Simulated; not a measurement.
KZnF₃:
```
KZnF3
1.0
    4.05217     0.00000     0.00000
    0.00000     4.05217     0.00000
    0.00000     0.00000     4.05217
K Zn F
1 1 3
Direct
  0.00000   0.00000   0.00000
  0.50000   0.50000   0.50000
  0.50000   0.50000   0.00000
  0.00000   0.50000   0.50000
  0.50000   0.00000   0.50000
```

Relaxed with PBEsol.

Decompose the optical modes at the zone centre into irreducible representations, and say which are infrared and Raman allowed.

Point group m-3m: Γ_opt = 3T1u + T2u. Infrared: T1u. Raman: none.

Assign frequencies (DFPT, the unnamed program at the PBEsol level (PAW); without the LO–TO term).

T1u 118, T2u 145, T1u 178, T1u 412 cm⁻¹.

Space group Pm-3m (cubic perovskite). Symmetry was held in the PBEsol relaxation; of distortions, only those at the zone centre were tested.

Potentials: the later of the program's two PAW sets.
